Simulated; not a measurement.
Li₃Hg in space group I4/mmm (No. 139; Li on 4d, Li on 2b, Hg on 2a), the unnamed program at the PBE level (PAW), all energies at zero smearing, with the estimated change up to a 700 eV cutoff added, with one set of potentials and settings (totals compare only within such a set). Cell of 4 atoms (3 Li, 1 Hg): -14428.670 eV.

| element | reference phase | E (eV/atom) |
|---|---|---|
| Li | Fm-3m, 1 atoms in the cell | -204.6902 |
| Hg | P6_3/mmc, 2 atoms in the cell | -13813.4607 |

Formation energy per atom, worked out: (-14428.670 − 3×(-204.6902) − 1×(-13813.4607))/4 = -0.285 eV/atom (-27 kJ per mol of atoms), at 0 K, without zero-point energy or fitted corrections.

The workflow started from a Materials Project entry (that database holds measured and hypothetical structures alike); the Crystallography Open Database copy checked does not list it. COD files the formula under space group No. 225, so this cell is another polymorph or a model. With Li and Hg taken as one species the cell has the higher symmetry I4/mmm, so it may be an ordered model of a mixed-site phase. Its standing as an ambient phase is unchecked. The PBE relaxation kept the symmetry of its start; its stability against distortions is not shown here. The references are the lowest solids computed at this level, not always the standard phases. Scalar-relativistic: spin–orbit coupling is off unless named, which matters more the heavier the elements.

Potentials: the later of the program's two PAW sets.
